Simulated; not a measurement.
BaCu3 and its competing phases

Computed with DFT PBE, scalar-relativistic, plane waves, PAW. Settings: cutoff 420 eV, Γ-centred meshes spaced at most about 0.3 Å⁻¹, and about 0.25 Å⁻¹ or finer for metals (2π included), Gaussian smearing. No spin polarisation.

Formation energies are uncorrected and refer to the elements' standard structures at the same level.

All energies are static (0 K, no zero-point motion).

The competitors are the elements and 2 reference phases of this chemical system (from databases or known types: BaCu, BaCu13), relaxed at the same level; other known phases may be missing.

The candidate was reached from: random cell.

```
CELL_PARAMETERS angstrom
0.00000 3.51722 3.51722
3.51722 0.00000 3.51722
3.51722 3.51722 0.00000
ATOMIC_POSITIONS crystal
Ba 0.00000 0.00000 0.00000
Cu 0.25000 0.25000 0.25000
Cu 0.50000 0.50000 0.50000
Cu 0.75000 0.75000 0.75000
```

Question: Where does it stand against these competitors?

Answer: Not stable. Its formation energy is 0.395 eV/atom. The lowest competing mixture at this composition is this:

```tsv
phase	space group	source	share of atoms	ΔE_f (eV/atom)
BaCu13	Fm-3c (No. 226)	Materials Project	0.5833	-0.022
BaCu	P6_3/mmc (No. 194)	Materials Project	0.4167	-0.084
```

The mixture lies at -0.048 eV/atom, and the candidate lies 0.44 eV/atom above it. The candidate matches no cell in the subsets of the Crystallography Open Database and the Materials Project at hand. A phase this far over the hull is unlikely to be made. It has the BiF3 (D0_3) type.
